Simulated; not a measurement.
CuC$_{6}$:
```cif
data_C12Cu2
_chemical_formula_sum 'C12 Cu2'
_space_group_name_H-M_alt 'Amm2'
_space_group_IT_number 38
_space_group_name_Hall 'A 2 -2'
_cell_length_a 3.98073
_cell_length_b 7.46882
_cell_length_c 4.32233
_cell_angle_alpha 90.000
_cell_angle_beta 90.000
_cell_angle_gamma 90.000
loop_
_atom_site_label
_atom_site_type_symbol
_atom_site_symmetry_multiplicity
_atom_site_Wyckoff_symbol
_atom_site_fract_x
_atom_site_fract_y
_atom_site_fract_z
_atom_site_occupancy
C1 C 2 a 0.00000 0.00000 0.03133 1
C2 C 4 d 0.00000 0.16930 0.20338 1
C3 C 4 d 0.00000 0.33391 0.03545 1
C4 C 2 a 0.00000 0.00000 0.69594 1
Cu1 Cu 2 b 0.50000 0.50000 0.61086 1
```
(The calculation used a cell of 7 atoms; values per cell refer to that cell.)

Relaxed with PBEsol.

Question: Decompose the optical modes at the zone centre into irreducible representations, and say which are infrared and Raman allowed.

Answer: Point group mm2: Γ_opt = 6A1 + 2A2 + 4B1 + 6B2. Infrared: A1, B1, B2. Raman: A1, A2, B1, B2.

Question: Assign frequencies (DFPT, PBEsol (plane waves, PAW)).

Answer: B2 105i, A1 81, B1 100, A2 236, B1 337, A2 433, B1 485, B1 709, B2 958, A1 958, A1 1106, B2 1115, A1 1153, B2 1182, B2 1368, A1 1395, B2 1418, A1 1461 cm⁻¹.

Subscripts of B labels follow the axes of the standard setting.

The start of the workflow was typed in or built on a structure type; neither database checked (COD, Materials Project) lists it. Whether it is the stable phase at ambient conditions was not checked. The PBEsol relaxation kept the symmetry of its start. At this level the phase is dynamically unstable (imaginary phonons). The run is not spin-polarised. Its formation energy is positive at this level, so the cell may be metastable or incomplete. As this level gives no gap, phonon frequencies hold no LO–TO term and depend on the k-mesh and smearing (Fermi–Dirac, 0.1 eV here).

Potentials: the earlier of the program's two PAW sets. The files were generated under PBE; for other functionals the program regenerates the frozen cores, and for LDA and PBEsol the local potential too.
